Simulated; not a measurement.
BaInHO₂ in space group P4/mmm (No. 123; Ba on 1d, In on 1a, O on 2f, H on 1b) under volume change, PBEsol in a plane-wave PAW code, shape and atoms relaxed at each volume.

```
V (Å³/atom)  E − E(relaxed) (meV/atom)  P (GPa)
-----------  -------------------------  -------
12.962                            44.5    12.13
13.389                             [?]      [?]
13.817                             4.4     3.40
14.244                             0.0     0.01
14.671                             3.9    -2.87
15.099                            14.9    -5.30
15.526                             [?]      [?]
```

**Question.** What belongs in the gaps?

**Answer.** 
- 15.526, E − E(relaxed) (meV/atom): 31.8
- 15.526, P (GPa): -7.37
- 13.389, E − E(relaxed) (meV/atom): 18.7
- 13.389, P (GPa): 7.40

**Question.** What does a third-order Birch–Murnaghan fit give for V₀, B₀ and B′?

**Answer.** V₀ = 14.24 Å³/atom, B₀ = 104 GPa, B′ = 4.5.

The start of the workflow was typed in or built on a structure type; neither database checked (COD, Materials Project) lists it. Whether it is the stable phase at ambient conditions was not checked. The cell was relaxed with PBEsol under the symmetry of its start. At this level the phase is dynamically unstable (imaginary phonons). Scalar-relativistic: spin–orbit coupling is off unless named, which matters more the heavier the elements.

Potentials: the earlier of the program's two PAW sets. The files were generated under PBE; for other functionals the program regenerates the frozen cores, and for LDA and PBEsol the local potential too.
